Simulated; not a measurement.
A hypothetical structure of MoS₂, relaxed from the MgZn₂ (C14 Laves) type; it is not the layered, semiconducting molybdenite. Space group P6₃/mmc (No. 194). These are r2SCAN (plane waves to 500 eV, PAW, scalar-relativistic) values and carry that method's errors.

```xyz
12
Lattice="4.7082 0.0000 0.0000 -2.3541 4.0774 0.0000 0.0000 0.0000 10.6271" Properties=species:S:1:pos:R:3 pbc="T T T"
Mo     0.0000     2.7183     9.9736
Mo     2.3541     1.3591     4.6601
Mo     2.3541     1.3591     0.6535
Mo     0.0000     2.7183     5.9671
S      0.0000     0.0000     0.0000
S      0.0000     0.0000     5.3136
S      3.5610     0.6623     2.6568
S      1.2070     3.4151     7.9704
S      2.3541     2.7528     2.6568
S     -1.2070     3.4151     7.9704
S      1.1471     0.6623     2.6568
S      0.0000     1.3246     7.9704
```

```yaml
volume_per_atom: 17.00 Å³
band_gap: zero (metallic)
Density of states at the Fermi level: about 0.60 states/eV/atom (0.05 eV Fermi–Dirac broadening, 9×9×4 k-mesh)
shortest_distances: S–S 2.29 Å; Mo–S 2.44 Å; Mo–Mo 3.02 Å
k-mesh: 9×9×4
```

Band energies at high-symmetry points (eV from the Fermi level; labels of this space group; no spin-orbit coupling), from −5 eV up to 1.4 eV:

| point | energies |
|---|---|
| Γ | -4.75 -4.75 -4.69 -4.69 -3.85 -3.85 -3.70 -3.25 -1.82 -1.82 -0.83 -0.62 -0.58 -0.58 -0.12 0.62 0.63 0.97 0.97 1.26 1.26 1.30 1.30 |
| M | -4.94 -4.61 -4.33 -4.11 -3.89 -3.81 -3.63 -3.44 -3.43 -3.25 -3.13 -3.06 -2.86 -1.96 -1.45 -1.29 -0.87 -0.86 -0.70 -0.59 -0.57 -0.32 0.53 0.91 0.94 1.27 1.34 |
| K | -4.89 -4.89 -4.72 -4.72 -4.11 -4.11 -3.23 -2.31 -1.54 -1.54 -1.38 -1.22 -1.11 -1.11 -0.96 -0.92 -0.92 -0.42 -0.42 -0.04 -0.04 0.45 0.51 0.86 1.00 1.14 1.15 1.15 |
| A | -4.12 -4.12 -4.12 -4.12 -3.54 -3.54 -1.30 -1.30 -1.30 -1.30 -0.48 -0.48 -0.06 -0.06 1.02 1.02 1.02 1.02 |
| L | -4.84 -4.84 -4.25 -4.25 -4.03 -4.03 -3.34 -3.34 -3.22 -3.22 -3.06 -3.06 -2.24 -2.24 -1.48 -1.48 -1.11 -1.11 -0.76 -0.76 0.22 0.22 0.56 0.56 1.09 1.09 1.32 1.32 |
| H | -4.96 -4.96 -4.47 -4.47 -4.23 -4.23 -2.51 -2.51 -1.59 -1.59 -1.42 -1.42 -1.04 -1.04 -0.75 -0.75 -0.61 -0.61 -0.21 -0.21 -0.21 -0.21 0.80 0.80 0.98 0.98 |

The run was not spin-polarised, so magnetic order was not tested.

The run could not lose the symmetry of its start.

The first start was generated by placing the elements on the sites of a structure type. Molybdenite (2H-MoS₂) has the same space group, P6₃/mmc (No. 194), but other sites: its Mo atoms lie in separate S–Mo–S layers, with no short S–S bonds.
